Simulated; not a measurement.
A scan (energy against volume; even scaling of the relaxed cell, symmetry kept) gave these values. All values below come from PBE (plane waves to 420 eV, PAW, scalar-relativistic).

| Property | Result |
|---|---|
| Bulk modulus at fixed cell shape B₀ (third-order Birch-Murnaghan fit) | 211 GPa |
| Pressure derivative B₀′ (fit) | 5.0 |
| Equilibrium volume of the fit | 9.75 Å³/atom |

Problem. Of these crystals, all scanned alike, which one is it?
A. GeO₂ (rutile)
B. La₂O₃ (A-La2O3 type, space group P-3m1)
C. CdSiP₂ (chalcopyrite)

Solution. A, GeO₂ (rutile). The others have, for the bulk modulus at fixed cell shape: CdSiP2 74.6 GPa, La2O3 118 GPa

All were relaxed with their symmetry unable to fall. La2O3 is run without spin polarisation. Relaxed CdSiP2 has the space group of a phase filed in the COD or a table of measured cells, and wasn't matched to it further. With the shape held, the modulus is that of even scaling; a crystal free to change shape is softer.

(Under strain, the slope of the energy per volume gives the stress and its curvature an elastic modulus.)
